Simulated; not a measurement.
# Notes on a calculation: CmCd in the CrB-type structure

Computed with an electronic-structure code (plane waves, PAW, 420 eV cutoff): PBE+U (U_eff = 4 eV on Cm 5f), scalar-relativistic, collinear spin, 8×8×6 k-mesh, Gaussian smearing of 0.05 eV. The datasets are the program's generated set soft_2.

The cell came from substitution into a structure type; no database entry of this phase was matched, which doesn't show that none exists.

The first cell:

```cif
data_structure
_symmetry_space_group_name_H-M 'P 1'
_symmetry_Int_Tables_number 1
_cell_length_a 6.2284
_cell_length_b 6.2284
_cell_length_c 4.3443
_cell_angle_alpha 90.000
_cell_angle_beta 90.000
_cell_angle_gamma 138.544
_cell_volume 111.57
loop_
_atom_site_label
_atom_site_type_symbol
_atom_site_fract_x
_atom_site_fract_y
_atom_site_fract_z
_atom_site_occupancy
Cm1 Cm 0.85475 0.14525 0.25000 1
Cm2 Cm 0.14525 0.85475 0.75000 1
Cd1 Cd 0.56400 0.43600 0.25000 1
Cd2 Cd 0.43600 0.56400 0.75000 1
```

Moments typed, the run going on from the state of an earlier one (μB, in the order of the atoms): 7.0, 7.0, 0.0, 0.0.

The steps in volume:

| run | level | k-mesh | kind | V (Å³/atom) | P (GPa) | E − E(final) (meV/atom) | gap on the mesh (eV) | largest moment (μB) |
| --- | --- | --- | --- | --- | --- | --- | --- | --- |
| 1 | PBE+U | 6×6×4 | fixed cell | 27.89 | 4.9 | – | metal | 7.29 |
| 2 | PBE+U | 6×6×4 | shape and atoms relaxed, volume fixed | 27.89 | 0.3 | – | metal | 7.21 |
| 3 | PBE+U | 6×6×4 | shape and atoms relaxed, volume fixed | 27.95 | 0.2 | – | metal | 7.22 |
| 4 | PBE+U | 8×8×6 | shape and atoms relaxed, volume fixed | 27.95 | 0.6 | 0.8 | metal | 7.24 |
| 5 | PBE+U | 8×8×6 | shape and atoms relaxed, volume fixed | 28.06 | 0.4 | 0.4 | metal | 7.24 |
| 6 | PBE+U | 8×8×6 | shape and atoms relaxed, volume fixed | 28.30 | 0.1 | 0.0 | metal | 7.25 |

At this volume the pressure is 0.14 GPa; it isn't quite the equilibrium of this level of theory.

The final structure (symmetry read at 0.01 Å). The structure is orthorhombic, space group Cmcm (No. 63). The conventional cell has a = 3.658 Å, b = 12.472 Å, c = 4.963 Å, α = 90.00°, β = 90.00°, γ = 90.00°. Cm (site symmetry m2m) is surrounded by 7 Cd at 3.31 to 3.44 Å and 6 Cm at 3.66 to 3.74 Å. Around Cd (site symmetry m2m) lie 2 Cd at 3.01 Å and 7 Cm at 3.31 to 3.44 Å. (Shells end 15 % past the nearest neighbour.)

Of 6 converged starts of the open shells, 6 reached the lowest state found. Among 3 magnetic starts the lowest energy, to 0.5 meV/atom, came from: ferromagnetic. The next state (antiferromagnetic in the cell, signs +-) lies 4.2 meV/atom higher. At the final geometry the gap, band path included, is zero (metallic) and the site spin moments are Cm 7.25 μB. The runs in the table took roughly 20 core-minutes.

No spin–orbit coupling, a notable omission for heavy elements. The run wasn't fully tested for a lower electronic state. Site moments are of spin, integrated over atomic spheres.
